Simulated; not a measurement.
**AcRuSi in the BaPtSb-type structure**

Method: PBEsol, scalar-relativistic; no spin polarisation; PAW, 600 eV, 8×8×8 k-mesh, Gaussian smearing of 0.05 eV; PAW files: the program's generated set soft_2.

```
Ac Ru Si
1.0
     4.12972    0.00000    0.00000
    -2.06486    3.57644    0.00000
     0.00000    0.00000    4.58231
Ac Ru Si
1 1 1
Cartesian
  0.0000 0.0000 0.0000
  2.0649 1.1921 2.2912
  0.0000 2.3843 2.2912
```

The structure was built from a prototype; whether the compound forms in it isn't claimed.

The cell is relaxed to zero pressure at this level.

The cell has space group P-6m2 (read at 0.01 Å). In it the stress is -0.05, -0.05, -0.07, 0.00, 0.00, 0.00 GPa and the largest force component 0.000 eV/Å. Each change below starts from this cell, without further relaxation. Stress is in GPa, positive in compression, in the order xx, yy, zz, yz, xz, xy; energies are counted from the cell above and are free energies with the smearing's entropy, which match forces and stress in a metal.

Task: What happens when atom 2 (Ru) is moved by 0.12 Å along x?

Result: The energy changes by 70.0 meV per cell, and the force on it along the shift is -1.206 eV/Å (−F/u = 10.05 eV/Å²). Stress: 0.98, 0.38, 0.13, 0.00, 0.00, 2.10.
```
atom  Fx (eV/Å)      Fy     Fz
 Ac1      0.029  -0.002  0.000
 Ru2     -1.206  -0.163  0.000
 Si3      1.177   0.165  0.000
```
In a harmonic crystal the energy would rise by −½F·u = ½ × 10.05 × 0.12² eV = 72.3 meV, close to the run's value; the rest is anharmonic or numerical.

Task: What stress follows from an engineering strain of 2 % in xy, atoms carried along?

Result: -0.10, -0.10, 0.06, 0.00, 0.00, -0.65 GPa; the energy changes by 2.5 meV per cell.
| atom | Fx (eV/Å) | Fy | Fz |
| --- | --- | --- | --- |
| Ac1 | -0.056 | 0.002 | 0.000 |
| Ru2 | 0.127 | -0.022 | 0.000 |
| Si3 | -0.072 | 0.020 | 0.000 |
The change of the stress over the strain gives a clamped-atom stiffness of about 32 GPa for this component.
In a harmonic crystal the energy would rise by V(½Cε² − σ₀ε), with σ₀ the stress of the unstrained cell, = 2.7 meV, close to the run's value; the rest is anharmonic or numerical.

These numbers lack spin–orbit coupling. The cell is a metal with an odd number of electrons, and spin polarisation wasn't tried.

Time and hardware: 3 timed runs behind this (PBEsol single point; inputs of 3 atoms) took 25 to 46 s of wall time each, on 4 threads (processor not recorded). Launch command: `dft run input.yaml --threads 4 --pin off --max-ram 4096MiB --backend cpu --events-out ev --progress --plain --runs-dir out`. The program was a development build.
